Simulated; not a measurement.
In DFT-PBEsol with PAW potentials, Li₃BrO in the anti-perovskite structure (Pm-3m) relaxes to a = 3.936 Å. Br has 12 nearest neighbours from 2.78 Å (cuboctahedral); O has 6 nearest neighbours from 1.97 Å (octahedral). Its formation energy from the elements is -1.71 eV/atom, with no fitted shifts.

The Kohn–Sham gap is 4.32 eV (direct). The valence maximum lies at M and the conduction minimum at M (3 equivalent valleys). The screened hybrid HSE06 puts the gap at 5.90 eV. Gap from PBEsol with spin–orbit coupling: 4.29 eV. Electrons at the band edge weigh 0.20, 0.71, 0.71 mₑ (principal values).

An equation-of-state fit gives a bulk modulus of 52.5 GPa. The relaxed-ion elastic constants in GPa are C11 = 90.8, C12 = 33.3, C44 = 47.4. The elastic constants imply a Debye temperature near 499 K. Perturbation theory gives ε∞ = 3.70. Born charges are Li +1.13, Br -1.21, O -2.18 e. Bader charges are Li +0.88, Br -0.94, O -1.69 e.

The workflow started from a Materials Project entry (that database holds measured and hypothetical structures alike); the Crystallography Open Database files this formula in space group No. 221, but the cells were not matched. Its standing as an ambient phase is unchecked. The PBEsol relaxation kept the symmetry of its start; whether a distortion lowers the energy is not shown. The references are the lowest solids computed at this level, not always the standard phases (solids in place of the gases). Scalar-relativistic: spin–orbit coupling is off unless named, which matters more the heavier the elements.

Potentials: the later of the program's two PAW sets.
